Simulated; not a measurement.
In plane-wave PAW PBEsol, La$_{2}$WN$_{4}$ in the tetragonal phase (I4/mmm; La on 4e, W on 2a, N on 4e, N on 4c) relaxes to a = 3.960 Å, c = 12.613 Å. W has 6 nearest neighbours from 1.98 Å (octahedral). Against the elements it lies at -1.24 eV/atom, with no fitted shifts.

Electronic character: metallic (no gap). Gap from PBEsol with spin–orbit coupling: none (metallic). The magnetic state found is non-magnetic (starting moments vanished).

An equation-of-state fit gives a bulk modulus of 204 GPa.

The start of the workflow was typed in or built on a structure type; neither database checked (COD, Materials Project) lists it. Whether it is the stable phase at ambient conditions was not checked. The PBEsol relaxation kept the symmetry of its start; its stability against distortions is not shown here. The workflow began spin-polarised and lost its moments. The cell computed holds one magnetic atom, so no antiferromagnetic order was within reach. The references are the lowest solids computed at this level, not always the standard phases (solids in place of the gases). Spin–orbit coupling is left out wherever it is not named.

Potentials: the later of the program's two PAW sets.
